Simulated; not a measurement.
# Computed properties of TaTe

TaTe:
```yaml
crystal:
  lattice:
    - [1.77963, -5.03339, 0.00000]
    - [1.77963, 5.03339, 0.00000]
    - [0.00000, 0.00000, 4.68994]
  atoms:
    - { symbol: Te, position: [0.63745, 0.36255, 0.25000] }
    - { symbol: Ta, position: [0.92135, 0.07865, 0.25000] }
    - { symbol: Te, position: [0.36255, 0.63745, 0.75000] }
    - { symbol: Ta, position: [0.07865, 0.92135, 0.75000] }
```

Space group Cmcm (No. 63); conventional cell a = 3.5593 Å, b = 10.0668 Å, c = 4.6899 Å, α = 90.00°, β = 90.00°, γ = 90.00°.

Method: the unnamed program at the PBEsol level (PAW). The cell and atoms are relaxed at this level. Other levels are named where they apply.

Cell and energy:

```yaml
volume_per_atom: 21.01 Å³
density: 12.20 g/cm³
Formation energy from the elements (no fitted shifts): 39 meV/atom
```

Electronic structure:

```yaml
electronic_character: metallic (no gap)
Density of states at the Fermi level: 0.80 states/eV per atom (mean over ±0.08 eV)
Gap with spin–orbit coupling: none (metallic)
```

Mechanics:

```yaml
Bulk modulus (Birch–Murnaghan fit): 119 GPa
Pressure derivative B′: 4.7
```

Phonons:

```yaml
highest_zone_centre_frequency: 200 cm⁻¹
zone_centre_stability: no imaginary mode at Γ
```

The start of the workflow was typed in or built on a structure type; neither database checked (COD, Materials Project) lists it. Its standing as an ambient phase is unchecked. The PBEsol relaxation kept the symmetry of its start. No spin polarisation was allowed. As this level gives no gap, phonon frequencies hold no LO–TO term and depend on the k-mesh and smearing (Fermi–Dirac, 0.1 eV here). The references are the lowest solids computed at this level, not always the standard phases. Scalar-relativistic: spin–orbit coupling is off unless named, which matters more the heavier the elements.

Potentials: the earlier of the program's two PAW sets. The files were generated under PBE; for other functionals the program regenerates the frozen cores, and for LDA and PBEsol the local potential too.
